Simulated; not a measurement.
Input and command of a calculation (plane waves; scalar-relativistic PAW potentials unless the input names others):

```yaml
crystal:
  lattice:
    - [3.6706127069, 0.0, 0.0]
    - [-1.8353063534, 3.1788438516, 0.0]
    - [0.0, 0.0, 3.997323]
  atoms:
    - { symbol: Sc, position: [0.0, 0.0, 0.0] }
    - { symbol: Si, position: [0.3333333333, 0.6666666667, 0.5] }
    - { symbol: Si, position: [0.6666666667, 0.3333333333, 0.5] }
basis:
  ecutwfc: 420
kpoints:
  mp_grid: { grid: [0, 15, 12] }
hamiltonian:
  xc: pbe
scf:
  occupations: { method: gaussian, width: 0.1 }
  max_iter: 80
output:
  forces: true
  eigenvalues: true
  stress: true
```

```bash
dft run input.yaml --threads 1 --pin off --max-ram 1331MiB --backend cpu --events-out ev --progress --plain --runs-dir out
```

**Question.** Will this input run?

**Answer.** The program refuses it, because of a mesh with a zero (kpoints.mp_grid.grid: [15, 15, 12] → [0, 15, 12]). With the sound run's settings it is accepted.

Abridged log:
```
Error: invalid value for `kpoints.mp_grid.grid`: each dimension must be in 1..=255
```